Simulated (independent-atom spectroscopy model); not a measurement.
Rb₂YInI₆: electron backscattering and penetration

Material: Rb₂YInI₆, density 3.657 g/cm³ (from a DFT-relaxed cell). Monte Carlo simulation with 6000 electron tracks, free-atom Dirac elastic cross sections and the Joy-Luo stopping power; no straggling, secondaries or channelling.

Beam tilt 30° from the normal.

| beam (keV) | backscatter coefficient | mean exit energy / beam energy | depth holding 99 % of tracks (nm) | median deposition depth (nm) | radius holding 90 % of exits (nm) |
| --- | --- | --- | --- | --- | --- |
| 3 | 0.41 | 0.72 | 150 | 40 | 73 |
| 7 | 0.43 | 0.74 | 490 | 140 | 270 |
| 15 | 0.44 | 0.75 | 1600 | 460 | 890 |

Run: 0.89 s of CPU time on 1 thread of Intel(R) Xeon(R) Processor @ 2.60GHz (shared host), peak memory 0.87 GiB.
